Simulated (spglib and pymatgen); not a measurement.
LuN in Fm-3m

Space group Fm-3m (No. 225); a = 4.724 Å, b = 4.724 Å, c = 4.724 Å, α = 90.00°, β = 90.00°, γ = 90.00°

| atom | site | symmetry | x | y | z |
|---|---|---|---|---|---|
| Lu | 4a | m-3m | 0.0000 | 0.0000 | 0.0000 |
| N | 4b | m-3m | 0.5000 | 0.5000 | 0.5000 |

The cell is strained by -3 % along [010]; perpendicular directions and fractional coordinates are kept.

Question: Which space group has the crystal after this change?

Answer: Tetragonal, point group 4/mmm (order 16, from 48), Pearson symbol tI4. (No energy is implied.) Sites in one of the equivalent settings:

Space group I4/mmm (No. 139); a = b = 3.3403 Å, c = 4.5822 Å, α = β = γ = 90.00°

| atom | site | symmetry | x | y | z |
|---|---|---|---|---|---|
| Lu | 2a | 4/mmm | 0.0000 | 0.0000 | 0.0000 |
| N | 2b | 4/mmm | 0.0000 | 0.0000 | 0.5000 |

Coordinates from mp-1102 of the Materials Project (computed, not measured). Worked out with spglib and pymatgen to 0.01 Å.
